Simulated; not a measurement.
An input:

Input:
```yaml
crystal:
  lattice:
    - [2.2716021899, 1.3115101358, 3.9600837873]
    - [-2.2716021899, 1.3115101358, 3.9600837873]
    - [0.0, -2.6230202717, 3.9600837873]
  atoms:
    - { symbol: Bi, position: [0.237, 0.237, 0.237] }
    - { symbol: Bi, position: [0.763, 0.763, 0.763] }
kpoints:
  mp_grid: { grid: [9, 9, 9] }
hamiltonian:
  xc: r2scan
  pseudopotentials: { paw: { folder: ./paw }, kind: paw }
scf:
  occupations: { method: gaussian, width: 0.1 }
relax:
  f_tol: 0.02
  max_steps: 150
  cell: {}
output: { eigenvalues: true }
```

**Question.** How many symmetry operations and irreducible k-points will the run report?

**Answer.** 12 operations, 85 of 729 k-points.

**Question.** With a cutoff of 500 eV, how many plane waves at Γ?

**Answer.** 1797.

It took about 90 core-seconds (a rough figure) on shared server cores.

Space group R-3m (A7 (α-As type)). The cell was relaxed with r²SCAN under the symmetry of its start. Spin–orbit coupling is left out wherever it is not named.

Potentials: the earlier of the program's two PAW sets. The files were generated under PBE; for other functionals the program regenerates the frozen cores, and for LDA and PBEsol the local potential too.

The program is a plane-wave DFT code.
